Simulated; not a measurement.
YN in space group P6_3/mmc (No. 194; Y on 2c, N on 2d) under volume change, HSE06 (plane waves, PAW), shape and atoms relaxed at each volume.

| V (Å³/atom) | E − E(relaxed) (meV/atom) | P (GPa) | gap on the k-mesh (eV) |
|---|---|---|---|
| 15.475 | [?] | [?] | [?] |
| 15.985 | 29.4 | 9.73 | 1.61 |
| 16.495 | [?] | [?] | [?] |
| 17.006 | 0.0 | 0.00 | 1.68 |
| 17.516 | 6.3 | -3.87 | 1.71 |
| 18.026 | 24.0 | -7.18 | 1.73 |
| 18.536 | 51.5 | -10.03 | 1.75 |

Task: Fill in the missing entries.

Result: 
- 15.475, E − E(relaxed) (meV/atom): 69.9
- 15.475, P (GPa): 15.84
- 15.475, gap on the k-mesh (eV): 1.57
- 16.495, E − E(relaxed) (meV/atom): 7.0
- 16.495, P (GPa): 4.50
- 16.495, gap on the k-mesh (eV): 1.65

Task: What does a third-order Birch–Murnaghan fit give for V₀, B₀ and B′?

Result: V₀ = 17.01 Å³/atom, B₀ = 139 GPa, B′ = 4.1.

Task: How does the gap respond to pressure near equilibrium?

Result: dE_g/d ln V ≈ 1.0 eV, so dE_g/dP = −(dE_g/d ln V)/B₀ ≈ -7.1 meV/GPa (for the gap sampled on this mesh).

A made-up cell: these elements were put on the sites of a structure type; the Crystallography Open Database copy checked does not list it. COD files the formula under space group No. 225, so this cell is another polymorph or a model. Its standing as an ambient phase is unchecked. Symmetry was held in the HSE06 relaxation; its stability against distortions is not shown here. The run is not spin-polarised. Scalar-relativistic: spin–orbit coupling is off unless named, which matters more the heavier the elements.

Potentials: the later of the program's two PAW sets.
